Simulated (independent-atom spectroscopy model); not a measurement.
# X-ray reflectivity of In₂O₃ / Pt / Ti / GaN

Simulated: specular X-ray reflectivity by Parratt recursion with Névot-Croce roughness and Henke factors; no beam divergence or background; θ is the grazing angle of incidence, not 2θ. Photon energy 8047.8 eV; layers from the top.

```csv
layer,density (g/cm³),thickness (nm),roughness of its top (nm)
In₂O₃,7.05,7.18,0.99
Pt,19.78,8.72,0.92
Ti,4.23,53.5,0.78
GaN,6.15,substrate,0.85
```

(θ (°), log₁₀ R): (0.060, -0.01), (0.070, -0.01), (0.080, -0.02), (0.090, -0.02), (0.100, -0.02), (0.110, -0.02), (0.120, -0.03), (0.130, -0.03), (0.140, -0.03), (0.150, -0.03), (0.160, -0.03), (0.170, -0.04), (0.180, -0.04), (0.190, -0.04), (0.200, -0.05), (0.210, -0.05), (0.220, -0.05), (0.230, -0.06), (0.240, -0.06), (0.250, -0.06), (0.260, -0.07), (0.270, -0.07), (0.280, -0.08), (0.290, -0.08), (0.300, -0.09), (0.310, -0.09), (0.320, -0.10), (0.330, -0.10), (0.340, -0.11), (0.350, -0.12), (0.360, -0.13), (0.370, -0.14), (0.380, -0.15), (0.390, -0.16), (0.400, -0.18), (0.410, -0.20), (0.420, -0.22), (0.430, -0.24), (0.440, -0.27), (0.450, -0.29), (0.460, -0.33), (0.470, -0.36), (0.480, -0.40), (0.490, -0.45), (0.500, -0.49), (0.510, -0.54), (0.520, -0.57), (0.530, -0.60), (0.540, -0.62), (0.550, -0.64)

The reflectivity stays below one half from 0.46° on. Away from its ends the grid shows no minima deeper than 0.02 in log₁₀ R, and log₁₀ R is -0.6 at 0.55°.
